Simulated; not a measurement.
CsH (rock salt, space group No. 225) under volume change, the unnamed program at the r²SCAN level (PAW), scaled uniformly.

```csv
V (Å³/atom),E − E(relaxed) (meV/atom),P (GPa),gap on the k-mesh (eV)
29.553,?,?,?
30.527,?,?,?
31.501,0.9,0.30,2.65
32.476,0.0,-0.01,2.68
33.450,0.9,-0.28,2.71
34.424,3.3,-0.51,2.74
35.399,7.0,-0.71,2.76
```

Some entries are withheld; supply them.


- 29.553, E − E(relaxed) (meV/atom): 9.1
- 29.553, P (GPa): 1.08
- 29.553, gap on the k-mesh (eV): 2.56
- 30.527, E − E(relaxed) (meV/atom): 3.8
- 30.527, P (GPa): 0.66
- 30.527, gap on the k-mesh (eV): 2.61

What does a third-order Birch–Murnaghan fit give for V₀, B₀ and B′?

V₀ = 32.45 Å³/atom, B₀ = 9.7 GPa, B′ = 3.8.

How does the gap respond to pressure near equilibrium?

dE_g/d ln V ≈ 1.1 eV, so dE_g/dP = −(dE_g/d ln V)/B₀ ≈ -110 meV/GPa (for the gap sampled on this mesh).

Space group Fm-3m (rock salt). The first step of the workflow began from a Materials Project structure, measured or hypothetical; the Crystallography Open Database files this formula in space group No. 225, but the cells were not matched. Whether it is the stable phase at ambient conditions was not checked. The r²SCAN relaxation kept the symmetry of its start; phonons on a q-mesh show no instability. Spin–orbit coupling is left out wherever it is not named.

Potentials: the later of the program's two PAW sets.
